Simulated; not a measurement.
A starting guess for TiGe:

```xyz
4
Lattice="4.0798 0.0000 0.0000 -2.0399 3.5332 0.0000 0.0000 0.0000 5.6862" Properties=species:S:1:pos:R:3 pbc="T T T"
Ti     0.0000     0.0000     0.0000
Ti     0.0000     0.0000     2.8431
Ge     0.0000     2.3554     1.4215
Ge     2.0399     1.1777     4.2646
```

**Question.** What pressure does PBE (plane waves, PAW) find here?

**Answer.** -6.3 GPa.

**Question.** Cell and atoms are relaxed under the start's symmetry. What changes?

**Answer.** The volume shrinks by 11.7 % and the energy changes by -235 meV/atom; space group P6_3/mmc. Structure at the end of this first relaxation, on a coarse k-mesh:
```xyz
4
Lattice="3.6002 0.0000 0.0000 -1.8001 3.1178 0.0000 0.0000 0.0000 6.4461" Properties=species:S:1:pos:R:3 pbc="T T T"
Ti     0.0000     0.0000     0.0000
Ti     0.0000     0.0000     3.2231
Ge     0.0000     2.0786     1.6115
Ge     1.8001     1.0393     4.8346
```

The cell is a constructed one: a structure type filled with these elements; neither database checked (COD, Materials Project) lists it. Whether it is the stable phase at ambient conditions was not checked. The PBE relaxation kept the symmetry of its start; its stability against distortions is not shown here. No spin polarisation was allowed.

Potentials: the later of the program's two PAW sets.
